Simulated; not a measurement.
## PaBi in the CsCl-type structure

Computed with an electronic-structure code (plane waves, PAW, 420 eV cutoff): PBE+U (U_eff = 3 eV on Pa 5f), scalar-relativistic, collinear spin, Γ-centred 4×4×4 mesh, 0.05 eV Gaussian smearing. The datasets are the program's generated set soft_2.

```
Pa Bi
1.0
     3.90457    0.00000    0.00000
     0.00000    3.90457    0.00000
     0.00000    0.00000    3.90457
Pa Bi
1 1
Direct
  0.00000 0.00000 0.00000
  0.50000 0.50000 0.50000
```

This is a trial structure: such lanthanide and actinide compounds mostly take the rock-salt structure.

Starting moments: Pa 1.3 μB on each such atom, all parallel.

The open shells were started in several ways at this geometry.

Problem. Which starts reach the lowest state found, and how high do the others end?
- carried from the relaxation
- from atoms, symmetry kept, no search for lower states
- from atoms, default search
- typed occupation matrices (real harmonics drawn at random), symmetry off
- typed occupation matrices (random orbitals), symmetry off
- from atoms, wider search

Solution. 
| start | above the lowest (meV/atom) | gap on the mesh (eV) | P (GPa) | largest spin moment (μB) | natural occupations | electrons by representation |
| --- | --- | --- | --- | --- | --- | --- |
| carried from the relaxation | 0.0 | metal | -0.5 | 1.03 | Pa1 up: 0.02 0.02 0.02 0.04 0.04 0.14 0.96; Pa1 down: 0.02 0.02 0.02 0.02 0.02 0.02 0.08 | 1.0 in T1u |
| from atoms, symmetry kept, no search for lower states | 257.9 | metal | -1.7 | 1.37 | Pa1 up: 0.02 0.02 0.02 0.09 0.40 0.40 0.40; Pa1 down: 0.01 0.01 0.01 0.02 0.02 0.02 0.08 | 1.2 in T1u |
| from atoms, default search | 0.0 | metal | -0.5 | 1.03 | Pa1 up: 0.02 0.02 0.02 0.04 0.04 0.14 0.96; Pa1 down: 0.02 0.02 0.02 0.02 0.02 0.02 0.08 | 1.0 in T1u |
| typed occupation matrices (real harmonics drawn at random), symmetry off | 0.0 | metal | -0.5 | 1.03 | Pa1 up: 0.02 0.02 0.02 0.04 0.04 0.14 0.96; Pa1 down: 0.02 0.02 0.02 0.02 0.02 0.02 0.08 | 1.0 in T1u |
| typed occupation matrices (random orbitals), symmetry off | 0.0 | metal | -0.5 | 1.03 | Pa1 up: 0.02 0.02 0.02 0.04 0.04 0.14 0.96; Pa1 down: 0.02 0.02 0.02 0.02 0.02 0.02 0.08 | 1.0 in T1u |
| from atoms, wider search | 0.0 | metal | -0.5 | 1.03 | Pa1 up: 0.02 0.02 0.02 0.04 0.04 0.14 0.96; Pa1 down: 0.02 0.02 0.02 0.02 0.02 0.02 0.08 | 1.0 in T1u |

5 of 6 starts end within 2 meV/atom of the lowest state.

Representations are the program's labels for the first open shell's part-filled spin channel, by the site's point group or the nearest higher one; shares under 0.25 are left out.

«typed occupation matrices (real harmonics drawn at random), symmetry off» didn't keep its typed occupations; «typed occupation matrices (random orbitals), symmetry off» didn't keep its typed occupations

Of the lowest state: Open d and f shells can converge to several self-consistent states; each row is the one that its run reached. Spin–orbit coupling, which matters for such heavy elements, is left out. The order of the orbitals lowers the symmetry, along an axis that is one of several equivalent ones. Site moments are of spin, integrated over atomic spheres. Outside insulating oxides and halides a U of this size tends to overlocalise the f electrons and swell the cell by several per cent or more; the magnetism that it makes in a metal isn't a prediction either. The k-mesh is coarse, so small energy differences aren't converged.

Run times: 7 of the runs behind this (inputs of 2 atoms) needed 5.1 s to 2 min of wall time each (median 41 s), on 2 threads (processor not recorded). The program was a development build.
